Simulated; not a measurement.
LuAlN2:
```cif
data_AlLuN2
_chemical_formula_sum 'Lu1 N2 Al1'
_space_group_name_H-M_alt 'P3m1'
_space_group_IT_number 156
_space_group_name_Hall 'P 3 -2"'
_cell_length_a 3.39801
_cell_length_b 3.39801
_cell_length_c 5.34423
_cell_angle_alpha 90.000
_cell_angle_beta 90.000
_cell_angle_gamma 120.000
loop_
_atom_site_label
_atom_site_type_symbol
_atom_site_symmetry_multiplicity
_atom_site_Wyckoff_symbol
_atom_site_fract_x
_atom_site_fract_y
_atom_site_fract_z
_atom_site_occupancy
Lu1 Lu 1 b 0.33333 0.66667 0.99434 1
N1 N 1 b 0.33333 0.66667 0.41375 1
Al1 Al 1 c 0.66667 0.33333 0.50641 1
N2 N 1 c 0.66667 0.33333 0.85550 1
```

Relaxed with PBEsol.

Give the optical modes at the zone centre with their infrared activity from DFPT, PBEsol (plane waves, PAW).

Transverse frequencies, without the LO–TO term; a row sums one degenerate level.

```tsv
ω (cm⁻¹)	degeneracy	IR ((D/Å)²/amu)	activity	symmetry
162	2	0.00	IR (allowed, very weak)	E
322	1	3.17	IR	A1
440	2	32.04	IR	E
530	1	19.80	IR	A1
595	2	32.83	IR	E
694	1	10.13	IR	A1
```

How high does the top mode go among those that the LO–TO term moves?

715 cm⁻¹ for q along x, 715 cm⁻¹ for q along y, 782 cm⁻¹ for q along z.

The start of the workflow was typed in or built on a structure type; neither database checked (COD, Materials Project) lists it. Whether it is the stable phase at ambient conditions was not checked. Symmetry was held in the PBEsol relaxation; its stability against distortions is not shown here. Spin–orbit coupling is left out wherever it is not named.

Potentials: the earlier of the program's two PAW sets. The files were generated under PBE; for other functionals the program regenerates the frozen cores, and for LDA and PBEsol the local potential too.
